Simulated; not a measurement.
An input:

Input:
```yaml
crystal:
  lattice:
    - [4.3952364658, 0.0, 0.0]
    - [-2.1976182329, 3.806386435, 0.0]
    - [0.0, 0.0, 10.7752284215]
  atoms:
    - { symbol: Pb, position: [0.6667528933, 0.0, 0.6666666667] }
    - { symbol: Pb, position: [0.0, 0.6667528933, 0.3333333333] }
    - { symbol: Pb, position: [0.3332471067, 0.3332471067, 0.0] }
    - { symbol: Se, position: [0.6666319747, 0.0, 0.1666666667] }
    - { symbol: Se, position: [0.0, 0.6666319747, 0.8333333333] }
    - { symbol: Se, position: [0.3333680253, 0.3333680253, 0.5] }
kpoints:
  mp_grid: { grid: [7, 7, 3] }
basis: { xc_grid: 2 }
hamiltonian:
  xc: pbe
  pseudopotentials: { kind: paw }
scf:
  occupations: { method: gaussian, width: 0.01 }
relax:
  f_tol: 0.01
  max_steps: 60
  cell: { stress_tol: 0.008 }
output: { eigenvalues: true }
```

Q: How many symmetry operations and irreducible k-points will the run report?

A: 6 operations, 20 of 147 k-points.

Q: With a cutoff of 420 eV, how many plane waves at Γ?

A: 3547.

It took roughly 24 core-seconds on shared server cores.

The input is a trigonal, cinnabar-type cell of PbSe very slightly off rock salt, so the run finds only the trigonal operations. Within a looser tolerance the relaxed structure is rock salt (Fm-3m). Scalar-relativistic: spin–orbit coupling is off unless named, which matters more the heavier the elements.

Potentials: the later of the program's two PAW sets.

The program is a plane-wave DFT code.
